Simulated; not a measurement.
ZnO (wurtzite, space group No. 186) at seven volumes, the unnamed program at the HSE06 level (PAW), shape and atoms relaxed at each. One row is withheld.

```csv
V (Å³/atom),P (GPa),gap on the k-mesh (eV)
10.867,?,?
11.225,10.24,2.65
11.584,4.72,2.58
11.942,0.00,2.51
12.300,-4.01,2.44
12.658,-7.42,2.37
13.017,-10.35,2.31
```

**Question.** Fit the shown pressures and predict the withheld one.

**Answer.** P = (3/2)B₀(x^(7/2) − x^(5/2))[1 + (3/4)(B′ − 4)(x − 1)] with x = (V₀/V)^(2/3). Least squares on the six rows gives V₀ = 11.942 Å³/atom, B₀ = 145 GPa, B′ = 4.32. At V = 10.867, x = 1.0649 and P = 16.78 GPa. The run itself gave 16.75 GPa.

**Question.** Do the same for the gap.

**Answer.** A parabola in y = ln(V/V₀) gives E_g = 2.51 + (-2.3)y + (0)y² eV; at y = -0.0943 that is 2.73 eV. The run gave 2.72 eV.

Space group P6_3mc (wurtzite). The cell was relaxed with HSE06 under the symmetry of its start.

Potentials: the later of the program's two PAW sets.
